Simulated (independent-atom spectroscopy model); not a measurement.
## Angle-resolved photoemission from 3.5 nm ZrN on InP

Simulated: angle-resolved photoelectron peak ratio of a uniform film on a substrate, with effective attenuation lengths from TPP-2M inelastic mean free paths (nominal band gaps) corrected for elastic scattering by the single-scattering albedo, Dirac-Hartree-Slater cross sections, magic-angle geometry in the dipole approximation. Angles are from the surface normal. Film ZrN (6.35 g/cm³) on InP (4.81 g/cm³), photon energy 1486.7 eV, peaks Zr 3p3/2 (film) and In 3d5/2 (substrate).

Attenuation lengths: 1.73 nm for the film peak in the film, 1.59 nm for the substrate peak in the film and 1.98 nm in the substrate.

The ratio is R = R∞·[1 − exp(−d/(L_f cos θ))]/exp(−d/(L_s cos θ)), with L_f and L_s the first two lengths and R∞ = 0.6290 the ratio of the bulk signals, which holds the third.

```
emission angle (°)  film/substrate ratio
                 0                  4.95
                10                  5.15
                20                  5.81
                30                  7.26
                40                  10.4
                45                  13.4
                50                  18.6
                55                  28.6
```
